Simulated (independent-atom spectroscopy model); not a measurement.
Simulated for a thin specimen: atoms × partial cross section (first Born approximation, Dirac-Hartree-Slater continuum), single scattering, no white lines or giant resonances. Listed are K, p, d and f edges from 35 to 3200 eV; where a pair is split by more than 0.35 of the window only the lower edge is given, and overlap of windows is ignored. Conditions: 200 keV beam, collection semi-angle 10 mrad, window 100 eV.

Task: Which composition gives this spectrum?

```tsv
edge (eV)	relative intensity
72	100.0
284	1.5
402	1.0
1559	0.074
```

In this model the signal per atom, relative to the largest, is 1.00 for the peak at 72, 0.0402 for the peak at 284, 0.0203 for the peak at 402.

A. Al₆C₃N₂
B. Al₈C₃N₄
C. Al₁₀C₅N₄
D. Al₅C₃N

Result: B. Assignments: 72 Al L2,3, 284 C K, 402 N K, 1559 Al K. Intensity over signal per atom gives Al 100.0/1.00 ≈ 100, C 1.5/0.0402 ≈ 38, N 1.0/0.0203 ≈ 50, in the ratio 8 : 3 : 4.
